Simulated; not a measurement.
Here is the system:

K2S (anti-fluorite, Fm-3m), a = b = c = 7.462 Å, α = β = γ = 90.00°; the cell used has 3 atoms.

This is the PBE-relaxed structure.

All from the unnamed program at the PBE level (PAW), unless another level is named. Give the electronic dielectric constant ε∞ (DFPT).

3.10.

What about the Bader charges?

K +0.76, S -1.52 e.

What about the Born charges (a third of the trace)?

K +0.98, S -1.95 e.

Predict the static dielectric constant ε0 (ions relaxed, cell fixed).

6.39.

Symmetry was held in the PBE relaxation; phonons on a q-mesh show no instability.

Potentials: the later of the program's two PAW sets.
